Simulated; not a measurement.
Clean, relaxed (110) surface of GdZn, space group Pm-3m (No. 221) (top face towards +c; held atoms: 1, 2):

```
CELL_PARAMETERS angstrom
3.61150 0.00000 0.00000
0.00000 5.10743 0.00000
0.00000 0.00000 22.10743
ATOMIC_POSITIONS crystal
Gd 0.00000 0.50000 0.38449
Zn 0.50000 0.00000 0.38449
Gd 0.00000 0.00000 0.49788
Zn 0.50000 0.50000 0.49791
Gd 0.00000 0.50000 0.61127
Zn 0.50000 0.00000 0.61113
```

Method: DFT PBE+U, scalar-relativistic, plane waves, PAW. Plane waves to 420 eV, a k mesh through Γ of 7×5×1 on the computed 6-atom cell and Gaussian smearing (0.10 eV); U_eff Gd 6.00 eV on the f shells (Löwdin-orthogonalised atomic orbitals); collinear spin with starting moments 8.0 0.0 8.0 0.0 8.0 0.0 μB. A dipole correction removes the field between periodic images along c.

With the adsorbate the run is spin-polarised, its anchoring atom started with 2 μB.

The adsorption energy is E(slab + adsorbate) − E(slab) − E(free adsorbate, spin-polarised where open-shell).  With the adsorbate the cell is lengthened along c to keep the vacuum.

Q: C (atom) is put at the hollow (Zn-Gd-Gd) at (0.50, 0.67) site, one adsorbate per 18.4 Å². What structure does it relax to?

A: E_ads = -5.74 eV. Contacts: C–Zn 1.86 Å, C–Gd 2.25 Å.

```yaml
crystal:
  lattice:
    - [3.61150, 0.00000, 0.00000]
    - [0.00000, 5.10743, 0.00000]
    - [0.00000, 0.00000, 24.10743]
  atoms:
    - { symbol: Gd, position: [0.00000, 0.50000, 0.35259] }
    - { symbol: Zn, position: [0.50000, 0.00000, 0.35259] }
    - { symbol: Gd, position: [0.00000, 0.99725, 0.45205] }
    - { symbol: Zn, position: [0.50000, 0.47527, 0.46518] }
    - { symbol: Gd, position: [0.00000, 0.57271, 0.58379] }
    - { symbol: Zn, position: [0.50000, 0.11983, 0.54596] }
    - { symbol: C, position: [0.50000, 0.83267, 0.59335] }
```

Each end is the local minimum or symmetric point that its start leads to. On a slab this thin, differences under about 0.1 eV aren't settled.

The state reached may not be the lowest one. Spin-orbit coupling is left out, which matters for the bands of heavy elements.

Wall times, where recorded: PBE+U single point (2 atoms), 2.1 s; PBE+U cell relaxation (2 atoms), 16 s; PBE+U relaxation (3 runs, 6 to 7 atoms), 88 s to 9.1 min each. They ran on 4 threads of Arm Neoverse V1. Launch command: `dft run input.yaml --threads 4 --pin off --max-ram 10240MiB --backend cpu --events-out ev --progress --plain --runs-dir out`. This isn't a like-for-like benchmark. The hosts were shared, so the times are rough. The program was a development build.
